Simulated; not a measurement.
Input:

Input:
```yaml
crystal:
  lattice:
    - [4.5608367285, 0.0, 0.0]
    - [-2.2804183643, 3.9498004694, 0.0]
    - [0.0, 0.0, 2.819079578]
  atoms:
    - { symbol: Ti, position: [0.0, 0.0, 0.0] }
    - { symbol: Ti, position: [0.3333333333, 0.6666666667, 0.5] }
    - { symbol: Ti, position: [0.6666666667, 0.3333333333, 0.5] }
kpoints:
  mp_grid: { grid: [10, 10, 14] }
hamiltonian:
  xc: r2scan
  dispersion: d4
  pseudopotentials: { kind: paw }
scf:
  occupations: { method: gaussian, width: 0.1 }
relax:
  f_tol: 0.01
  max_steps: 60
  cell: { stress_tol: 0.015 }
output: { eigenvalues: true }
```

Output (shortened):

```
Pseudopotential: Ti, paw, valence charge 12
Functional definition: r2SCAN
Crystal: 3 atoms, lattice volume = 50.784 Å³
Basis set: ecut = 500 eV, 1289 PW (Γ), exchange–correlation on 144×144×96 points (64 copies of the dense FFT grid, shifted against one another)
Bands: 22, of which v1, the nominal top of the filled ones, is band 18 counted from 1 (17 counted from 0)
Symmetry: 24 space group operations
Space group: P6/mmm (ITA 191), of the structure as read, at distance tolerance 3.7e-5 Å
k-points: 112 of 1400
SCF iter   1: F=—  HF=-7513.313254 eV  |F-HF|=—  |Δ(HF+E_count)|=         —  Δρ=1.94e-2  dr2=1.87e-1  dr2_τ=2.80e-2  ethr=1.77e-3  ⟨swp⟩=4.1  Hψ=8477  notcnv=0
preconditioner: auto → none
SCF iter   2: F=—  HF=-7513.376617 eV  |F-HF|=—  |Δ(HF+E_count)|=   6.34e-2  Δρ=9.97e-3  dr2=8.18e-2  dr2_τ=4.46e-3  ethr=5.20e-4  ⟨swp⟩=2.3  Hψ=5317  notcnv=0
SCF iter   3: F=—  HF=-7513.481017 eV  |F-HF|=—  |Δ(HF+E_count)|=   1.04e-1  Δρ=3.54e-2  dr2=1.37e0  dr2_τ=3.66e-2  ethr=2.27e-4  ⟨swp⟩=3.2  Hψ=5061  notcnv=0  recentre
SCF iter   4: F=—  HF=-7513.370535 eV  |F-HF|=—  |Δ(HF+E_count)|=   1.10e-1  Δρ=2.73e-3  dr2=2.00e-3  dr2_τ=2.99e-4  ethr=2.27e-4  ⟨swp⟩=2.2  Hψ=3748  notcnv=0
SCF iter   5: F=—  HF=-7513.372704 eV  |F-HF|=—  |Δ(HF+E_count)|=   2.17e-3  Δρ=2.37e-3  dr2=6.18e-3  dr2_τ=1.62e-4  ethr=5.56e-6  ⟨swp⟩=2.0  Hψ=4925  notcnv=0
SCF iter   6: F=—  HF=-7513.372338 eV  |F-HF|=—  |Δ(HF+E_count)|=   3.65e-4  Δρ=2.57e-4  dr2=1.90e-5  dr2_τ=1.71e-6  ethr=5.56e-6  ⟨swp⟩=2.0  Hψ=3033  notcnv=0
SCF iter   7: F=—  HF=-7513.372357 eV  |F-HF|=—  |Δ(HF+E_count)|=   1.88e-5  Δρ=1.80e-4  dr2=3.31e-5  dr2_τ=7.29e-7  ethr=5.29e-8  ⟨swp⟩=2.0  Hψ=4494  notcnv=0
SCF iter   8: F=—  HF=-7513.372355 eV  |F-HF|=—  |Δ(HF+E_count)|=   2.38e-6  Δρ=3.02e-5  dr2=1.02e-6  dr2_τ=2.48e-8  ethr=5.29e-8  ⟨swp⟩=2.0  Hψ=2925  notcnv=0
SCF iter   9: F=-7513.372355 eV  HF=-7513.372355 eV  |F-HF|=4.32e-9  |Δ(HF+E_count)|=   5.74e-8  Δρ=2.64e-6  dr2=5.92e-9  dr2_τ=1.34e-10  ethr=2.78e-10  ⟨swp⟩=3.1  Hψ=8187  notcnv=0
SCF 1 converged in 9 iterations: F = -7513.372355 eV  dr2 = 5.92e-9
relax step   1: F+E_penalty+E_count = -7513.37235471 eV  Δ(F+E_penalty+E_count) = +0.000e0 eV  max|allowed force component| = 2.652e-16 eV/Å  Δτ_max = 0.0000 Å  P = +0.001 GPa  Ω = 50.784 Å³  (9 SCF iters, dr2 threshold 1.00e-7 eV, accepted)
Crystal: 3 atoms, lattice volume = 50.790 Å³
iter 1 solved again at ethr=1.03e-8 eV; its pass at ethr=3.10e-3 eV (dr2=3.69e-6 eV) is discarded
SCF iter   1: F=—  HF=-7513.372342 eV  |F-HF|=—  |Δ(HF+E_count)|=         —  Δρ=7.93e-5  dr2=4.34e-6  dr2_τ=9.35e-6  ethr=1.03e-8  ⟨swp⟩=2.0  Hψ=14485  notcnv=0
preconditioner: auto → none
SCF iter   2: F=—  HF=-7513.372359 eV  |F-HF|=—  |Δ(HF+E_count)|=   1.71e-5  Δρ=2.63e-4  dr2=7.55e-5  dr2_τ=2.08e-6  ethr=1.03e-8  ⟨swp⟩=2.0  Hψ=4372  notcnv=0  recentre
SCF iter   3: F=—  HF=-7513.372354 eV  |F-HF|=—  |Δ(HF+E_count)|=   5.26e-6  Δρ=4.83e-5  dr2=2.35e-6  dr2_τ=9.65e-8  ethr=1.03e-8  ⟨swp⟩=2.2  Hψ=3477  notcnv=0
SCF iter   4: F=—  HF=-7513.372354 eV  |F-HF|=—  |Δ(HF+E_count)|=   1.39e-7  Δρ=1.12e-5  dr2=2.76e-8  dr2_τ=3.18e-9  ethr=6.52e-9  ⟨swp⟩=2.0  Hψ=2729  notcnv=0
SCF iter   5: F=-7513.372354 eV  HF=-7513.372354 eV  |F-HF|=1.23e-9  |Δ(HF+E_count)|=   2.47e-8  Δρ=2.63e-6  dr2=1.78e-9  dr2_τ=2.95e-10  ethr=3.07e-11  ⟨swp⟩=4.1  Hψ=7852  notcnv=0
SCF 2 converged in 5 iterations: F = -7513.372354 eV  dr2 = 1.78e-9
relax step   2: F+E_penalty+E_count = -7513.37235409 eV  Δ(F+E_penalty+E_count) = +6.230e-7 eV  max|allowed force component| = 1.850e-16 eV/Å  Δτ_max = 0.0000 Å  P = -0.018 GPa  Ω = 50.790 Å³  energy of the carried Pulay correction = -3.604e-6 eV  (5 SCF …
Crystal: 3 atoms, lattice volume = 50.783 Å³
iter 1 solved again at ethr=9.70e-10 eV; its pass at ethr=3.10e-3 eV (dr2=3.49e-7 eV) is discarded
SCF iter   1: F=—  HF=-7513.372357 eV  |F-HF|=—  |Δ(HF+E_count)|=         —  Δρ=2.64e-5  dr2=4.40e-7  dr2_τ=1.52e-6  ethr=9.70e-10  ⟨swp⟩=2.1  Hψ=14500  notcnv=0
preconditioner: auto → none
SCF iter   2: F=—  HF=-7513.372360 eV  |F-HF|=—  |Δ(HF+E_count)|=   2.54e-6  Δρ=6.89e-5  dr2=5.19e-6  dr2_τ=1.45e-7  ethr=9.70e-10  ⟨swp⟩=2.0  Hψ=4419  notcnv=0  recentre
SCF iter   3: F=—  HF=-7513.372360 eV  |F-HF|=—  |Δ(HF+E_count)|=   3.25e-7  Δρ=2.53e-5  dr2=6.86e-7  dr2_τ=2.35e-8  ethr=9.70e-10  ⟨swp⟩=2.2  Hψ=3414  notcnv=0
SCF iter   4: F=-7513.372360 eV  HF=-7513.372360 eV  |F-HF|=1.92e-9  |Δ(HF+E_count)|=   4.66e-8  Δρ=3.23e-6  dr2=2.61e-9  dr2_τ=2.49e-10  ethr=2.00e-11  ⟨swp⟩=3.1  Hψ=8865  notcnv=0
SCF 3 converged in 4 iterations: F = -7513.372360 eV  dr2 = 2.61e-9
relax step   3: F+E_penalty+E_count = -7513.37235967 eV  Δ(F+E_penalty+E_count) = -5.581e-6 eV  max|allowed force component| = 3.022e-16 eV/Å  Δτ_max = 0.0000 Å  P = +0.001 GPa  Ω = 50.783 Å³  energy of the carried Pulay correction = +2.230e-7 eV  (4 SCF …
Crystal: 3 atoms, lattice volume = 50.783 Å³
iter 1 solved again at ethr=1.12e-8 eV; its pass at ethr=3.10e-3 eV (dr2=4.04e-6 eV) is discarded
SCF iter   1: F=—  HF=-7513.372357 eV  |F-HF|=—  |Δ(HF+E_count)|=         —  Δρ=3.17e-6  dr2=2.58e-9  dr2_τ=3.72e-10  ethr=1.12e-8  ⟨swp⟩=3.0  Hψ=15190  notcnv=0
preconditioner: auto → none
SCF iter   2: F=—  HF=-7513.372360 eV  |F-HF|=—  |Δ(HF+E_count)|=   2.61e-6  Δρ=1.97e-6  dr2=1.87e-9  dr2_τ=1.12e-10  ethr=7.16e-12  ⟨swp⟩=2.0  Hψ=4408  notcnv=0
SCF iter   3: F=—  HF=-7513.372360 eV  |F-HF|=—  |Δ(HF+E_count)|=   5.13e-9  Δρ=7.70e-6  dr2=6.49e-8  dr2_τ=1.64e-9  ethr=5.19e-12  ⟨swp⟩=2.1  Hψ=4154  notcnv=0  recentre
SCF iter   4: F=—  HF=-7513.372360 eV  |F-HF|=—  |Δ(HF+E_count)|=   4.49e-9  Δρ=3.06e-7  dr2=2.76e-11  dr2_τ=2.82e-12  ethr=5.19e-12  ⟨swp⟩=2.3  Hψ=4143  notcnv=0
SCF iter   5: F=-7513.372360 eV  HF=-7513.372360 eV  |F-HF|=2.73e-12  |Δ(HF+E_count)|=  2.09e-11  Δρ=6.89e-8  dr2=1.04e-12  dr2_τ=2.09e-13  ethr=1.00e-12  ⟨swp⟩=4.0  Hψ=10049  notcnv=0
SCF 4 converged in 5 iterations: F = -7513.372360 eV  dr2 = 1.04e-12
relax step   4: F+E_penalty+E_count = -7513.37235961 eV  Δ(F+E_penalty+E_count) = +5.914e-8 eV  max|allowed force component| = 1.850e-16 eV/Å  Δτ_max = 0.0000 Å  P = +0.000 GPa  Ω = 50.783 Å³  stress off target by 6.80e-4 GPa  SCF on the basis re-selected at …
basis re-selected at this cell: Δ(F+E_penalty+E_count) = +5.914e-8 eV, ΔP =  0.000 GPa vs the last step
the relaxation is at rest under the 24 symmetry operations that the run kept from its start: a minimum is not shown …
SCF converged after 5 iterations
Stability not checked: this state was not tested for a lower state beside it, because too few of the mixer's solves of this state at the end of the SCF gave a …
Free energy (F): -7513.372360 eV
Harris-Foulkes:  -7513.372360 eV  (|F-HF|=2.73e-12)
Internal energy: -7513.361906 eV  (E = F + TS)
E sigma→0 (E₀):  -7513.367133 eV
Entropy (-TS):   -0.010454 eV (-3.485 meV/atom)
Fermi energy:    13.707588 eV
--- Per-component energies (eV) ---
  E_band       = -498.599771
  E_kinetic    = 818.832774
  E_local      = -2395.507297  (includes V_loc(G=0)·N_el)
  E_nonlocal   = 22.185096
  E_hartree    = 984.148169
  E_xc         = -279.091745
  E_vxc        = -398.895506  (∫ρ·V_xc dr)
  E_paw        = -3170.516466  (= ΣΔE_a)
  E_vpaw       = -540.909635  (= ΣTr[D̂ρ^β])
  E_aug_tail   = 0.000291  (compensation charges beyond the density's cutoff)
  E_vtau       = 27.398140  (kinetic-family band-sum trace: ∫τ·v_τ [+ j·A + Jᵃ·Aᵃ] dr)
  E_ewald      = -3492.445273
  E_disp       = -0.207084  (pairwise vdW)
  E_core_change = -0.760371  (= ΣΔE_core)
  E_smearing   = -0.010454  (= −TS)
  E_closure    =  0.000000  (closes the sum)
  Σ components = -7513.372360   (vs F -7513.372360, Δ=0.00e0)
  [band-id]    e_kinetic+e_local+e_nonlocal+2·e_hartree+e_vxc+e_vpaw+e_augmentation_tail+e_vtau = -498.599798   (vs E_band -498.599771, Δ=-2.75e-5)
--- Forces (eV/Å), atoms counted from 1 ---
  atom   1  Ti     0.00000000     0.00000000     0.00000000
  atom   2  Ti     0.00000000     0.00000000     0.00000000
  atom   3  Ti     0.00000000     0.00000000     0.00000000
  max |Σ_I F_I| component: 5.55e-17 eV/Å
--- Stress (GPa, compression-positive) ---
        0.000293       0.000000       0.000000
        0.000000       0.000293       0.000000
        0.000000       0.000000       0.000680
  P = ⅓ Tr σ = 0.0004 GPa (0.004 kbar)
--- Band table (eV; the first three rows and the last of 112) ---
  k-point 0: bands = ["-45.5625", "-45.3083", "-45.1379", "-20.8192", "-20.8192", "-20.7463", "-20.7463", "-20.4399", "-20.2242", "-20.1374", "-20.1217", "-20.1217", "7.1390", "11.6551", "12.9108", "12.9108", "12.9333", "12.9333", "13.7294", "14.5227", "15.1462", "15.1462"]
  k-point 1: bands = ["-45.5588", "-45.3061", "-45.1351", "-20.8137", "-20.8137", "-20.7429", "-20.7429", "-20.4622", "-20.2514", "-20.1598", "-20.1223", "-20.1223", "7.2617", "11.7470", "12.8525", "12.8525", "12.8563", "12.8563", "13.8878", "14.6253", "15.1033", "15.1033"]
  k-point 2: bands = ["-45.5484", "-45.3000", "-45.1273", "-20.7981", "-20.7981", "-20.7335", "-20.7335", "-20.5241", "-20.3272", "-20.2224", "-20.1241", "-20.1241", "7.6205", "11.9933", "12.6304", "12.6304", "12.7065", "12.7065", "14.3503", "14.9300", "15.0412", "15.0412"]
  k-point 111: bands = ["-45.4860", "-45.1854", "-45.1620", "-21.0115", "-20.8472", "-20.8057", "-20.6100", "-20.5595", "-20.5416", "-20.4540", "-20.3648", "-20.0604", "10.8961", "11.9109", "12.3205", "12.3487", "12.5209", "12.6570", "14.2020", "14.5829", "14.5868", "14.7326"]
--- Relaxed structure (3 steps of the walk, 3 accepted, 1 SCFs on fresh bases) ---
  F+E_penalty+E_count = -7513.37235961 eV   max|allowed force component| = 1.850e-16 eV/Å   (the final SCF, on the basis selected at the relaxed cell)
  cell:  # Å, volume = 50.7832 Å³
    - [4.560116192595802, 2.8862921065179355e-11, 0.0]
    - [-2.280058096322897, 3.9491764669823044, 0.0]
    - [0.0, 0.0, 2.819926184358345]
  atoms:
    - { symbol: Ti, position: [0.0, 0.0, 3.622271631530685e-71] }
    - { symbol: Ti, position: [0.33333333333333326, 0.6666666666666667, 0.49999999999999994] }
    - { symbol: Ti, position: [0.6666666666666666, 0.3333333333333333, 0.49999999999999994] }
```

Cost: about 50 core-seconds (a rough figure) on shared cores.

This is a known high-pressure phase of the composition, computed here at zero pressure and temperature. The r²SCAN+D4 relaxation kept the symmetry of its start; whether a distortion lowers the energy is not shown. The run is not spin-polarised. The pairwise dispersion correction was not fitted to metals.

Potentials: the later of the program's two PAW sets.

The program is a plane-wave DFT code.
